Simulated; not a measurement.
**Data sheet: NbIr (DFT)**

NbIr:
```xyz
2
Lattice="2.8402 0.0000 0.0000 0.0000 2.8402 0.0000 0.0000 0.0000 3.8572" Properties=species:S:1:pos:R:3 pbc="T T T"
Ir     0.0000     0.0000     0.0000
Nb     1.4201     1.4201     1.9286
```

Space group P4/mmm (No. 123), L1₀ or tetragonal B2; conventional cell a = 2.8402 Å, b = 2.8402 Å, c = 3.8572 Å, α = 90.00°, β = 90.00°, γ = 90.00°.

Method: plane-wave PAW PBEsol. Geometry: relaxed at this level of theory. Other levels are named where they apply.

### Cell and energy

- Volume per atom = 15.56 Å³
- Density = 15.22 g/cm³
- Formation energy from the elements (no fitted shifts) = -51 kJ/mol of atoms

### Electronic structure

Electronic character: metallic (no gap)
Density of states at the Fermi level: 0.79 states/eV per atom (mean over ±0.08 eV)
Gap with spin–orbit coupling: none (metallic)

### Mechanics

* **Bulk modulus (Birch–Murnaghan fit)**: 280 GPa
* **Pressure derivative B′**: 4.4
* **Elastic constants (relaxed ions, GPa)**: C11 = 465, C12 = 144, C13 = 215, C33 = 461, C44 = 148, C66 = 54.5
* **Mechanical stability**: stable (all eigenvalues of C positive)
* **Hill bulk and shear moduli**: 281 and 115 GPa
* **Young's modulus**: 304 GPa
* **Poisson's ratio**: 0.32
* **Debye temperature from the elastic constants**: 368 K

### Charges

- Bader charges = Ir -1.11, Nb +1.11 e

The workflow started from an entry of the Crystallography Open Database (COD). Whether it is the stable phase at ambient conditions was not checked. The PBEsol relaxation kept the symmetry of its start; its stability against distortions is not shown here. The run is not spin-polarised. As this level gives no gap, shear constants depend on the k-mesh and smearing (Fermi–Dirac, 0.1 eV here). Axis ratios of metals converge slowly with the k-mesh, so a and c are less sure than the volume. The references are the lowest solids computed at this level, not always the standard phases. Scalar-relativistic: spin–orbit coupling is off unless named, which matters more the heavier the elements.

Potentials: the later of the program's two PAW sets.
